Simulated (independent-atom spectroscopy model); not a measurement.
# X-ray reflectivity of NiO / WS₂ / MgO

Calculated: specular X-ray reflectivity by Parratt recursion with Névot-Croce roughness and Henke factors; no beam divergence or background; θ is the grazing angle of incidence, not 2θ. Photon energy 8047.8 eV; layers from the top.

```
layer  density (g/cm³)  thickness (nm)  roughness of its top (nm)
  NiO             6.38            6.89                       0.85
  WS₂             6.41            3.64                       0.55
  MgO             3.58       substrate                       0.55
```

```tsv
θ (°)	log₁₀ R
0.1	-0.01
0.15	-0.01
0.2	-0.01
0.25	-0.02
0.3	-0.16
0.35	-0.38
0.4	-0.70
0.45	-1.16
0.5	-1.74
0.55	-2.34
0.6	-2.45
0.65	-2.36
0.7	-2.40
0.75	-2.56
0.8	-2.84
0.85	-3.22
0.9	-3.60
0.95	-3.64
1	-3.52
1.05	-3.48
1.1	-3.55
1.15	-3.74
1.2	-4.07
1.25	-4.63
1.3	-5.70
1.35	-5.14
1.4	-4.69
1.45	-4.54
1.5	-4.56
1.55	-4.70
1.6	-4.96
1.65	-5.38
1.7	-6.16
1.75	-7.63
1.8	-6.18
1.85	-5.88
1.9	-5.83
1.95	-5.95
2	-6.22
2.05	-6.70
```

The reflectivity stays below one half from 0.35° on. Away from its ends the grid shows 4 minima deeper than 0.02 in log₁₀ R, and log₁₀ R is -6.7 at 2.05°.
